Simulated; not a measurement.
H₄BrN in space group P4/nmm (No. 129; H on 8i, Br on 2c, N on 2a) at seven volumes, plane-wave PAW LDA, shape and atoms relaxed at each. One row is withheld.

| V (Å³/atom) | P (GPa) | gap on the k-mesh (eV) |
|---|---|---|
| 9.169 | ? | ? |
| 9.471 | 1.42 | 4.59 |
| 9.773 | 0.63 | 4.51 |
| 10.075 | 0.00 | 4.43 |
| 10.378 | -0.52 | 4.36 |
| 10.680 | -0.87 | 4.30 |
| 10.982 | -1.16 | 4.26 |

Fit the shown pressures and predict the withheld one.

P = (3/2)B₀(x^(7/2) − x^(5/2))[1 + (3/4)(B′ − 4)(x − 1)] with x = (V₀/V)^(2/3). Least squares on the six rows gives V₀ = 10.070 Å³/atom, B₀ = 18.6 GPa, B′ = 7.37. At V = 9.169, x = 1.0645 and P = 2.45 GPa. The run itself gave 2.40 GPa.

Do the same for the gap.

A parabola in y = ln(V/V₀) gives E_g = 4.43 + (-2.4)y + (5)y² eV; at y = -0.0937 that is 4.69 eV. The run gave 4.70 eV.

The workflow started from a Materials Project entry (that database holds measured and hypothetical structures alike); the Crystallography Open Database files this formula in space group No. 129, but the cells were not matched. Whether it is the stable phase at ambient conditions was not checked. The LDA relaxation kept the symmetry of its start; phonons on a q-mesh show no instability. This is ammonium bromide, an ionic crystal of NH₄⁺ and Br⁻, computed without a dispersion correction. Spin–orbit coupling is left out wherever it is not named.

Potentials: the later of the program's two PAW sets.
